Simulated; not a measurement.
CdTe:
```
CdTe
1.0
    4.58346     0.00000     0.00000
   -2.29173     3.96939     0.00000
    0.00000     0.00000     7.51527
Cd Te
2 2
Cartesian
  0.00000   2.64626   0.00206
  2.29173   1.32313   3.75969
  0.00000   2.64626   2.81617
  2.29173   1.32313   6.57380
```

Relaxed with PBEsol. Special points in fractions of this cell's reciprocal vectors: Γ (0.000, 0.000, 0.000); M (0.500, 0.000, 0.000); K (0.333, 0.333, 0.000); A (0.000, 0.000, 0.500); L (0.500, 0.000, 0.500); H (0.333, 0.333, 0.500).

### Question
List the band energies nearest the valence-band maximum at these points for PBEsol with spin–orbit coupling (plane waves, PAW).

### Answer
In eV from the valence-band maximum; about four levels below and three above (degenerate sets whole), none deeper than 8.9 eV; points with the same levels are listed once.

| k | below | above |
|---|---|---|
| Γ | -0.05 -0.05 0.00 0.00 | 0.41 0.41 1.28 1.28 |
| M | -1.79 -1.79 -1.01 -1.01 | 2.07 2.07 2.35 2.35 |
| K | -2.33 -2.33 -2.16 -1.94 -1.94 | 2.97 2.97 3.45 |
| A | -0.44 -0.44 -0.44 -0.44 | 1.68 1.68 1.68 1.68 |
| L | -1.50 -1.50 -1.50 -1.50 | 1.91 1.91 1.91 1.91 |
| H | -1.52 -1.52 -1.38 -1.38 | 2.50 2.50 2.60 2.60 |

Space group P6_3mc (wurtzite). The first step of the workflow began from a Materials Project structure, measured or hypothetical; the Crystallography Open Database copy checked does not list it. It is not the phase usual at ambient conditions (space group No. 216). The cell was relaxed with PBEsol under the symmetry of its start; its stability against distortions is not shown here.

Potentials: the earlier of the program's two PAW sets. The files were generated under PBE; for other functionals the program regenerates the frozen cores, and for LDA and PBEsol the local potential too.
